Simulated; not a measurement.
Unnamed-code input:

Unnamed-code input:
```yaml
crystal:
  lattice:
    - [1.8511994183, -7.3916006204, 0.0]
    - [1.8511994183, 7.3916006204, 0.0]
    - [0.0, 0.0, 3.6822155558]
  atoms:
    - { symbol: Zr, position: [0.8946224726, 0.1053775274, 0.75] }
    - { symbol: Zr, position: [0.1053775274, 0.8946224726, 0.25] }
    - { symbol: Si, position: [0.4469580221, 0.5530419779, 0.25] }
    - { symbol: Si, position: [0.5530419779, 0.4469580221, 0.75] }
    - { symbol: Si, position: [0.2502847461, 0.7497152539, 0.75] }
    - { symbol: Si, position: [0.7497152539, 0.2502847461, 0.25] }
kpoints:
  mp_grid: { grid: [11, 11, 11] }
basis: { xc_grid: 2 }
hamiltonian:
  xc: pbe
  pseudopotentials: { kind: paw }
scf:
  occupations: { method: gaussian, width: 0.05 }
relax:
  f_tol: 0.01
  max_steps: 60
  cell: { stress_tol: 0.015 }
output: { eigenvalues: true }
```

Output (shortened):

```
Relaxation: its limit of steps is 60 (relax.max_steps)
basis.fft_grid_basis auto: the FFT boxes are laid along the combinations [[1, 1, 0], [0, 1, 0], [0, 0, 1]] of the cell's own vectors, 3.702, 7.620 and 3.682 Å …
Pseudopotentials: kind: paw
Pseudopotential: Zr, paw, valence charge 12
Pseudopotential: Si, paw, valence charge 4
Functional definition: PBE
Crystal: 6 atoms, lattice volume = 100.770 Å³
Basis set: ecut = 420 eV, 1979 PW (Γ), FFT grids on a1+a2, a2, a3, exchange–correlation on 50×108×50 points (8 copies of the dense FFT grid, shifted against one another)
Bands: 26, of which v1, the nominal top of the filled ones, is band 20 counted from 1 (19 counted from 0)
Symmetry: 8 space group operations
Space group: Cmcm (ITA 63), of the structure as read, at distance tolerance 4.7e-5 Å
k-points: 216 of 1331
Initial wavefunctions: pseudopotential atomic-orbital guess
Eigensolver: davidson
Functional: x = pbe(κ = 0.804, μ = 0.2195149727645171), c = pbe(β = 0.06672455060314922)
all-band conjugate gradients solve this SCF's bands
SCF 1 converged in 6 iterations: F = -10914.902399 eV  dr2 = 1.00e-8
relax step   1: F+E_penalty+E_count = -10914.90239898 eV  Δ(F+E_penalty+E_count) = +0.000e0 eV  max|allowed force component| = 1.746e-2 eV/Å  Δτ_max = 0.0000 Å  P = +0.038 GPa  Ω = 100.770 Å³  (6 SCF iters, dr2 threshold 1.00e-7 eV, accepted)
density extrapolation: transplant  |δρ|_rms = 2.534e-2 e/Å³  SAD shift = 2.899e-3 e/Å³
Crystal: 6 atoms, lattice volume = 100.925 Å³
Basis set: ecut = 420 eV, 1987 PW (Γ), FFT grids on a1+a2, a2, a3, exchange–correlation on 50×108×50 points (8 copies of the dense FFT grid, shifted against one another)
Initial density: handed on by an earlier stage of this run
Initial wavefunctions: those handed on with the density
SCF 2 converged in 5 iterations: F = -10914.902093 eV  dr2 = 1.17e-8
relax step   2: F+E_penalty+E_count = -10914.90209281 eV  Δ(F+E_penalty+E_count) = +3.062e-4 eV  max|allowed force component| = 5.231e-3 eV/Å  Δτ_max = 0.0019 Å  P = -0.087 GPa  Ω = 100.925 Å³  energy of the carried Pulay correction = -2.754e-5 eV  (5 SCF …
density extrapolation: transplant  |δρ|_rms = 2.534e-2 e/Å³  SAD shift = 1.760e-3 e/Å³
Crystal: 6 atoms, lattice volume = 100.826 Å³
SCF 3 converged in 8 iterations: F = -10914.902669 eV  dr2 = 1.56e-13
relax step   3: F+E_penalty+E_count = -10914.90266930 eV  Δ(F+E_penalty+E_count) = -2.703e-4 eV  max|allowed force component| = 4.985e-3 eV/Å  Δτ_max = 0.0009 Å  P = -0.005 GPa  Ω = 100.826 Å³  energy of the carried Pulay correction = -1.004e-5 eV  (8 SCF iters, accepted)
Crystal: 6 atoms, lattice volume = 100.826 Å³
Initial wavefunctions: pseudopotential atomic-orbital guess (no wavefunctions were taken with the density)
SCF 4 converged in 4 iterations: F = -10914.902683 eV  dr2 = 2.84e-12
relax step   4: F+E_penalty+E_count = -10914.90268252 eV  Δ(F+E_penalty+E_count) = -1.322e-5 eV  max|allowed force component| = 4.986e-3 eV/Å  Δτ_max = 0.0000 Å  P = -0.005 GPa  Ω = 100.826 Å³  stress off target by 1.15e-2 GPa  SCF on the basis re-selected at …
SCF converged after 4 iterations
Stability not checked: this state was not tested for a lower state beside it, because too few of the mixer's solves of this state at the end of the SCF gave a …
Free energy (F): -10914.902683 eV
Harris-Foulkes:  -10914.902683 eV  (|F-HF|=1.82e-12)
Internal energy: -10914.901184 eV  (E = F + TS)
E sigma→0 (E₀):  -10914.901933 eV
Entropy (-TS):   -0.001498 eV (-0.250 meV/atom)
Fermi energy:    12.594487 eV
--- Per-component energies (eV) ---
  E_band       = -126.991765
  E_kinetic    = 835.532036
  E_local      = -1530.524138  (includes V_loc(G=0)·N_el)
  E_nonlocal   = 261.320868
  E_hartree    = 526.605920
  E_xc         = -549.677023
  E_vxc        = -576.563929  (∫ρ·V_xc dr)
  E_paw        = -7958.551630  (= ΣΔE_a)
  E_vpaw       = -169.968487  (= ΣTr[D̂ρ^β])
  E_aug_tail   = 0.000074  (compensation charges beyond the density's cutoff)
  E_ewald      = -2499.607292
  E_smearing   = -0.001498  (= −TS)
  E_closure    =  0.000000  (closes the sum)
  Σ components = -10914.902683   (vs F -10914.902683, Δ=0.00e0)
--- Forces (eV/Å), atoms counted from 1 ---
  atom   1  Zr     0.00000000    -0.00086210     0.00000000
  atom   2  Zr     0.00000000     0.00086210     0.00000000
  atom   3  Si     0.00000000     0.00498606     0.00000000
  atom   4  Si     0.00000000    -0.00498606     0.00000000
  atom   5  Si     0.00000000     0.00255854     0.00000000
  atom   6  Si     0.00000000    -0.00255854     0.00000000
  max |Σ_I F_I| component: 4.34e-19 eV/Å
--- Stress (GPa, compression-positive) ---
       -0.011498       0.000000       0.000000
        0.000000       0.003379       0.000000
        0.000000       0.000000      -0.007415
  P = ⅓ Tr σ = -0.0052 GPa (-0.052 kbar)
  The stress holds the Pulay correction. Without it, at fixed plane waves, as pw.x and ABINIT print it: P = -0.0336 GPa
  The stress includes an estimate of the error left by incomplete SCF convergence (largest component  0.0000 GPa; it does not cover the PAW one-centre terms).
--- Band table (eV; the first three rows and the last of 216) ---
  k-point 0: bands = ["-36.1882", "-36.1764", "-14.4192", "-14.2782", "-14.2595", "-14.2568", "-14.2255", "-14.1888", "0.4745", "2.1511", "4.7616", "8.9948", "9.5827", "9.6703", "9.8208", "10.1513", "10.2115", "10.2391", "10.3024", "12.5177", "13.7197", …
  k-point 1: bands = ["-36.1872", "-36.1758", "-14.4151", "-14.2763", "-14.2666", "-14.2559", "-14.2334", "-14.2032", "0.5733", "2.2217", "4.8622", "8.3835", "8.8633", "9.7379", "9.8778", "10.2134", "10.2588", "10.3617", "10.7705", "12.9005", "13.2073", …
  k-point 2: bands = ["-36.1845", "-36.1745", "-14.4043", "-14.2951", "-14.2713", "-14.2533", "-14.2457", "-14.2406", "0.8657", "2.4331", "5.1365", "7.2961", "7.7705", "9.8765", "10.0338", "10.2091", "10.2767", "10.5268", "11.4054", "12.4903", "12.9867", …
  k-point 215: bands = ["-36.1737", "-36.1721", "-14.4124", "-14.4110", "-14.2934", "-14.2812", "-14.2518", "-14.2484", "3.1286", "3.3065", "4.0465", "4.1909", "8.4473", "9.0757", "9.5231", "9.9383", "10.3382", "10.5231", "11.3858", "12.0674", "12.3209", …
  band table: 26 of 26 bands, residual norms ≤ 1.0e-3 eV
--- Relaxed structure (3 steps of the walk, 2 accepted, 1 SCFs on fresh bases) ---
  F+E_penalty+E_count = -10914.90268252 eV   max|allowed force component| = 4.986e-3 eV/Å   (the final SCF, on the basis selected at the relaxed cell)
to start a new deck from the relaxed geometry:
  cell:  # Å, volume = 100.8263 Å³
    - [1.8530198558843023, -7.399389044756242, 0.0]
    - [1.8530198558843023, 7.399389044756242, 0.0]
    - [0.0, 0.0, 3.6767823294289217]
  atoms:
    - { symbol: Zr, position: [0.894595823992351, 0.1054041760076489, 0.75] }
    - { symbol: Zr, position: [0.1054041760076489, 0.894595823992351, 0.25] }
    - { symbol: Si, position: [0.44689381029501163, 0.5531061897049886, 0.25] }
    - { symbol: Si, position: [0.5531061897049886, 0.44689381029501163, 0.75] }
    - { symbol: Si, position: [0.2502637717918065, 0.7497362282081937, 0.75] }
    - { symbol: Si, position: [0.7497362282081937, 0.2502637717918065, 0.25] }
```

Cost: roughly 2.2 core-minutes on shared cores.

Symmetry was held in the PBE relaxation. No spin polarisation was allowed. Spin–orbit coupling is left out wherever it is not named.

Potentials: the later of the program's two PAW sets.

The unnamed code is a plane-wave DFT program.
